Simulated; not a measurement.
C:
Space group P6₂22 (No. 180); a = b = 2.592 Å, c = 2.783 Å, α = β = 90.00°, γ = 120.00°

```csv
atom,site,symmetry,x,y,z
C,3c,222,0.5000,0.0000,0.0000
```

Relaxed at zero pressure with PBEsol (plane waves, PAW).

Question: The volume is lowered by 6 % and shape and atoms relax at that volume. What pressure results, and how do the axes share the change?

Answer: 31.2 GPa; a -2.0 %, b -2.0 %, c -2.1 %; the energy rises by 30 meV/atom.

Question: The gap sampled on the k-mesh is 1.77 eV before. And after?

Answer: 1.64 eV.

The new structure:
Space group P6₂22 (No. 180); a = 2.540 Å, b = 2.540 Å, c = 2.724 Å, α = 90.00°, β = 90.00°, γ = 120.00°

```tsv
atom	site	symmetry	x	y	z
C	3c	222	0.5000	0.0000	0.0000
```

The phase is kept; no other phase was compared at this pressure.

Space group P6_222. The start of the workflow was typed in or built on a structure type; neither database checked (COD, Materials Project) lists it. It is not the phase usual at ambient conditions (space group No. 194, 227). Symmetry was held in the PBEsol relaxation; phonons on a q-mesh show no instability.

Potentials: the later of the program's two PAW sets.
